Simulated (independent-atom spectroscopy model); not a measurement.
X-ray reflectivity of SiC / SiO₂

Model calculation of the specular X-ray reflectivity by Parratt recursion with Névot-Croce roughness and Henke factors; no beam divergence or background; θ is the grazing angle of incidence, not 2θ. Photon energy 8047.8 eV; layers from the top.

```
layer  density (g/cm³)  thickness (nm)  roughness of its top (nm)
  SiC             2.93            15.8                       0.86
 SiO₂              2.2       substrate                       0.24
```

(θ (°), log₁₀ R): (0.100, -0.01), (0.150, -0.01), (0.200, -0.02), (0.250, -0.31), (0.300, -0.89), (0.350, -1.75), (0.400, -2.10), (0.450, -2.03), (0.500, -2.20), (0.550, -2.62), (0.600, -3.18), (0.650, -3.20), (0.700, -3.06), (0.750, -3.14), (0.800, -3.46), (0.850, -4.06), (0.900, -4.24), (0.950, -3.92), (1.000, -3.87), (1.050, -4.09), (1.100, -4.65), (1.150, -5.49), (1.200, -4.82), (1.250, -4.57), (1.300, -4.65), (1.350, -5.04), (1.400, -6.17), (1.450, -5.90), (1.500, -5.28), (1.550, -5.19), (1.600, -5.40), (1.650, -5.94), (1.700, -6.56), (1.750, -5.97), (1.800, -5.73), (1.850, -5.78), (1.900, -6.04), (1.950, -6.41), (2.000, -6.40), (2.050, -6.21)

The reflectivity stays below one half from 0.25° on. Away from its ends the grid shows 7 minima deeper than 0.02 in log₁₀ R, and log₁₀ R is -6.2 at 2.05°.
